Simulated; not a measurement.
CdS (wurtzite, space group No. 186) under volume change, PBEsol in a plane-wave PAW code, shape and atoms relaxed at each volume.

```
V (Å³/atom)  E − E(relaxed) (meV/atom)  P (GPa)  gap on the k-mesh (eV)
-----------  -------------------------  -------  ----------------------
22.481                               …        …                       …
23.222                            19.1     4.37                    1.22
23.963                             4.5     2.00                    1.16
24.704                             0.0     0.00                    1.09
25.446                             4.0    -1.69                    1.03
26.187                            15.2    -3.12                    0.96
26.928                               …        …                       …
```

Task: What belongs in the gaps?

Result: 
- 22.481, E − E(relaxed) (meV/atom): 45.6
- 22.481, P (GPa): 7.17
- 22.481, gap on the k-mesh (eV): 1.29
- 26.928, E − E(relaxed) (meV/atom): 32.5
- 26.928, P (GPa): -4.33
- 26.928, gap on the k-mesh (eV): 0.90

Task: What does a third-order Birch–Murnaghan fit give for V₀, B₀ and B′?

Result: V₀ = 24.71 Å³/atom, B₀ = 61.2 GPa, B′ = 4.6.

Task: How does the gap respond to pressure near equilibrium?

Result: dE_g/d ln V ≈ -2.2 eV, so dE_g/dP = −(dE_g/d ln V)/B₀ ≈ 35 meV/GPa (for the gap sampled on this mesh).

Space group P6_3mc (wurtzite). Symmetry was held in the PBEsol relaxation. Spin–orbit coupling is left out wherever it is not named.

Potentials: the later of the program's two PAW sets.
